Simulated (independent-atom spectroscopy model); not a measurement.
Simulated survey. Each area is atoms × Dirac-Hartree-Slater cross section × dipole angular factor (unpolarised light) × TPP-2M mean free path, with flat transmission and tabulated elemental binding energies, so there are no chemical shifts. The TPP-2M gap parameter is set to 0, which shortens the paths if the solid is an insulator. At this photon energy non-dipole terms are ignored and TPP-2M is extrapolated. Listed are full shells bound by more than 14 eV, with kinetic energy above 150 eV and area above 1 % of the strongest (a doublet is listed only if both partners pass the cuts on binding and kinetic energy, and then whole if its stronger partner passes 1 %); Auger lines and the 2s levels of N, O and F are left out, and shallow levels are bands in real solids. Conditions: photon energy 5414.7 eV, 60° between source and analyser; density 6.644 g/cm³.

Question: Every element of the compound shows at least one peak. Which elements are present, and in what ratio?

```csv
binding energy (eV),relative intensity
16.9,1.6
17.7,1.1
73.5,9.6
122.9,4.5
443.9,12.0
451.4,8.6
532.0,4.4
665.3,32.6
685.4,6.9
703.2,17.9
827.2,19.7
3730.0,100.0
3938.0,50.2
4238.0,30.7
```

In this model the signal per atom, relative to the largest, is 1.00 for the peak at 3730.0, 0.0436 for the peak at 532.0, 0.0690 for the peak at 685.4.

Answer: InOF. Assignments: 16.9 In 4d5/2, 17.7 In 4d3/2, 73.5 In 4p, 122.9 In 4s, 443.9 In 3d5/2, 451.4 In 3d3/2, 532.0 O 1s, 665.3 In 3p3/2, 685.4 F 1s, 703.2 In 3p1/2, 827.2 In 3s, 3730.0 In 2p3/2, 3938.0 In 2p1/2, 4238.0 In 2s. Intensity over signal per atom gives In 100.0/1.00 ≈ 100, O 4.4/0.0436 ≈ 100, F 6.9/0.0690 ≈ 100, in the ratio 1 : 1 : 1.
